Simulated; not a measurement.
Data:

NbC:
```
NbC
1.0
    0.00000     2.24084     2.24084
    2.24084     0.00000     2.24084
    2.24084     2.24084     0.00000
Nb C
1 1
Direct
  0.00000   0.00000   0.00000
  0.50000   0.50000   0.50000
```

This is the r²SCAN-relaxed structure.

Q: All from plane-wave PAW r²SCAN, unless another level is named. Predict the Poisson's ratio.

A: 0.22.

Q: Give the elastic constants (relaxed ions, GPa).

A: C11 = 674, C12 = 130, C44 = 182.

Q: Give the highest zone-centre frequency.

A: 512 cm^-1.

Space group Fm-3m (rock salt). The cell was relaxed with r²SCAN under the symmetry of its start; of distortions, only those at the zone centre were tested. The run is not spin-polarised. As this level gives no gap, shear constants depend on the k-mesh and smearing (Fermi–Dirac, 0.1 eV here). As this level gives no gap, phonon frequencies hold no LO–TO term and depend on the k-mesh and smearing (Fermi–Dirac, 0.1 eV here).

Potentials: the later of the program's two PAW sets.
